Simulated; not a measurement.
A storage capacitor needs a fixed capacitance, and at a given film thickness the permittivity sets the area; how thin a film may be depends on its barriers, which grow with the gap.

The yardstick is sapphire. Film 5 nm, capacitance 10 fF, 0.6 V across it, a pillar 20 nm in diameter (0.0628 μm around).

Where the numbers come from: ε₀: LDA, linear response, mean over directions (which differ by under 30 %); gap: HSE06, on its own or a semilocal cell; the largest Born charge: LDA, a third of the trace, mean by element; E above lowest phase: r²SCAN, against the lowest phase of the formula computed here. Cells of the HSE06 gaps: its own cell for sapphire, 4H-AlN, SrO; the r²SCAN cell for GaN.

Started from generated or typed cells, with no claim that the phase is known: 4H-AlN. Runs started from generated or typed cells of the structure named: sapphire (for some of its values); GaN. Spin–orbit coupling is left out unless named; it moves the gap of GaN, SrO by under 0.05 eV.

Model: C/A = 8.854 ε₀/t; height = C/(C/A)/perimeter; equivalent oxide thickness = 3.9 t/ε₀; charge = (C/A) × V, with 1 fF·V/μm² = 0.1 μC/cm².

```csv
crystal,ε₀ (static),E_g (eV),largest Born charge (e),E above lowest phase (meV/atom),capacitance (fF/μm²),pillar height (μm),EOT (nm),charge (μC/cm²)
"sapphire (α-Al2O3), reference",10.0,8.16,3.0,0,17.71,9.0,1.95,1.1
GaN (wurtzite),10.1,3.20,2.6,0,17.89,8.9,1.93,1.1
4H-AlN,8.44,5.31,2.6,13,8.223,19,2.31,0.49
SrO (rock salt),18.6,4.79,2.5,–,32.94,4.8,1.05,2.0
```

**Question.** In one row the value of «capacitance (fF/μm²)» was worked out wrongly and carried along the row. Which row, and what follows once it is corrected?

**Answer.** The row of 4H-AlN shows 8.223. From its own inputs, C/A = 8.854 × 8.44/5 = 14.95 fF/μm². Carried on: pillar height: 10/14.95/0.0628 = 11 μm; charge: 0.1 × 14.95 × 0.6 = 0.90 μC/cm². The other rows agree with the rules.

With the correction: By pillar height (lowest first): SrO (4.8 ± 0.65), GaN (8.9 ± 1.2) ≈ sapphire (9.0 ± 1.2) ≈ 4H-AlN (11 ± 1.4). The ± follows from allowances picked for this note (ε₀ 12 %, 6 % for the model), carried to first order and added in quadrature; ≈ joins neighbours whose heights, before rounding, are closer than their two ± added in quadrature. On this figure 1 of 3 candidates do clearly better than the reference.

ε₀ near a polar instability depends steeply on volume, functional and temperature; interfacial dead layers lower it in films, and curvature is ignored. HSE06 gaps come from coarse meshes and special points. Where several phases of a formula are at hand, those over 0.1 eV/atom above the lowest were not drawn (by r²SCAN where it compared them, else by the largest value; a layered or molecular lowest phase counts only with a dispersion term); other phases could lie lower still. Crystals of Pb, Bi, Tl or Hg, those whose gap spin–orbit coupling moves by over 0.3 eV, and those of Te, I or Sb with no such test at hand were not drawn. The rows are a sample and no shortlist: familiar crystals first, some related and some not, whatever their agreement with measurement; tables with many equal figures were not kept. Limits of the draw: gap over 2.8 eV, ε₀ of 8 to 250, no mode under 5 cm⁻¹; for ε, a gap over 0.5 eV at its level, values under 300, no layered crystals; no unfamiliar magnets, and cubic perovskites only if shown or known to be stable. As a rule kept out of such tables: 4f compounds, open-shell compounds run without a Hubbard term, cells found unstable in the tests at hand, cells close to a higher symmetry, and runs set to a pressure or over 12 % in volume from the crystal's fullest run. A dash marks a value that is not given here.
